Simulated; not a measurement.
Input:

Zn2SnO4:
```
Zn2SnO4
1.0
    0.00000     4.31826     4.31826
    4.31826     0.00000     4.31826
    4.31826     4.31826     0.00000
Zn Sn O
4 2 8
Direct
  0.62500   0.62500   0.62500
  0.12500   0.62500   0.62500
  0.62500   0.12500   0.62500
  0.62500   0.62500   0.12500
  0.25000   0.25000   0.25000
  0.00000   0.00000   0.00000
  0.86753   0.86753   0.86753
  0.39742   0.86753   0.86753
  0.86753   0.39742   0.86753
  0.86753   0.86753   0.39742
  0.38247   0.38247   0.38247
  0.85258   0.38247   0.38247
  0.38247   0.85258   0.38247
  0.38247   0.38247   0.85258
```

This is the PBEsol-relaxed structure.

Task: All from PBEsol in a plane-wave PAW code, unless another level is named. Estimate the gap with spin–orbit coupling.

Result: 0.44 eV.

Task: What about the hole effective mass, band 1 of 2 at the edge?

Result: 8.1 along [100], 2.8 along [110], 1.7 along [111] (mₑ).

Task: What about the electron effective mass with spin–orbit coupling?

Result: 0.17 mₑ (isotropic).

Task: Predict the valence-band maximum.

Result: at Γ.

Task: And the weight of the conduction-edge state by species (Voronoi cells)?

Result: O 53 %, Sn 26 %, Zn 21 %.

Space group Fd-3m (spinel). The cell is a constructed one: a structure type filled with these elements; the Crystallography Open Database copy checked does not list it. Whether it is the stable phase at ambient conditions was not checked. The cell was relaxed with PBEsol under the symmetry of its start; of distortions, only those at the zone centre were tested. Spin–orbit coupling is left out wherever it is not named.

Potentials: the earlier of the program's two PAW sets. The files were generated under PBE; for other functionals the program regenerates the frozen cores, and for LDA and PBEsol the local potential too.
